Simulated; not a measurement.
B13C2 (space group R-3m)

```yaml
crystal:
  lattice:
    - [2.81730, 1.62657, 4.01892]
    - [-2.81730, 1.62657, 4.01892]
    - [0.00000, -3.25314, 4.01892]
  atoms:
    - { symbol: B, position: [0.50000, 0.50000, 0.50000] }
    - { symbol: B, position: [0.80343, 0.31843, 0.80343] }
    - { symbol: B, position: [0.19657, 0.68157, 0.19657] }
    - { symbol: B, position: [0.80343, 0.80343, 0.31843] }
    - { symbol: B, position: [0.19657, 0.19657, 0.68157] }
    - { symbol: B, position: [0.31843, 0.80343, 0.80343] }
    - { symbol: B, position: [0.68157, 0.19657, 0.19657] }
    - { symbol: B, position: [0.00797, 0.32395, 0.00797] }
    - { symbol: B, position: [0.99203, 0.67605, 0.99203] }
    - { symbol: B, position: [0.00797, 0.00797, 0.32395] }
    - { symbol: B, position: [0.99203, 0.99203, 0.67605] }
    - { symbol: B, position: [0.32395, 0.00797, 0.00797] }
    - { symbol: B, position: [0.67605, 0.99203, 0.99203] }
    - { symbol: C, position: [0.61969, 0.61969, 0.61969] }
    - { symbol: C, position: [0.38031, 0.38031, 0.38031] }
```

The volume is varied about the relaxed value V₀ at fixed cell shape. The atoms relax within the cell's symmetry.

The numbers are results of PBEsol (plane waves to 420 eV, PAW, scalar-relativistic), not measurements. k mesh 8×8×8 (Γ-centred), Fermi-Dirac smearing 0.05 eV. E stands for the smeared free energy. Stress and pressure are positive under compression. With the shape held, the modulus is that of even scaling; a crystal free to change shape is softer. B13C2 was relaxed with its symmetry unable to fall. This structure of B13C2 comes from the Materials Project and wasn't matched to a measured cell, so whether it has been observed is unchecked. The zero of ΔE is the relaxed starting cell. The last digit holds for this mesh only.

```json
[
 {"V (Å³/atom)": "6.630", "ΔE (meV/atom)": "61.9"},
 {"V (Å³/atom)": "6.814", "ΔE (meV/atom)": "withheld"},
 {"V (Å³/atom)": "6.998", "ΔE (meV/atom)": "14.3"},
 {"V (Å³/atom)": "7.183", "ΔE (meV/atom)": "3.4"},
 {"V (Å³/atom)": "7.367", "ΔE (meV/atom)": "0.0"},
 {"V (Å³/atom)": "7.551", "ΔE (meV/atom)": "3.2"},
 {"V (Å³/atom)": "7.735", "ΔE (meV/atom)": "12.2"},
 {"V (Å³/atom)": "7.919", "ΔE (meV/atom)": "26.5"},
 {"V (Å³/atom)": "8.103", "ΔE (meV/atom)": "45.4"}
]
```

Task: Fit a third-order Birch-Murnaghan form (E₀, V₀, B₀, B₀′ free) to the given rows and predict ΔE at V = 6.814.

Result: Least squares on the 8 given rows: ΔE = E₀ + (9V₀B₀/16)·y²·[2 + (B₀′ − 4)y], y = (V₀/V)^(2/3) − 1, with V₀ = 7.367 Å³/atom, B₀ = 229.1 GPa (160.2 GPa = 1 eV/Å³; the term in eV is multiplied by 1000), B₀′ = 3.62, E₀ = 0.01 meV/atom; root-mean-square residual 0.03 meV/atom. At 6.814 the fit gives 33.5 meV/atom; the calculation gives 33.4 meV/atom, so the interpolation is off by 0.1 (+0.3 %). For the pressure the fit gives 20.6 GPa against the computed 20.5 GPa.

(A scan under strain: stresses follow from slopes of the energy per volume, elastic moduli from its curvatures.)
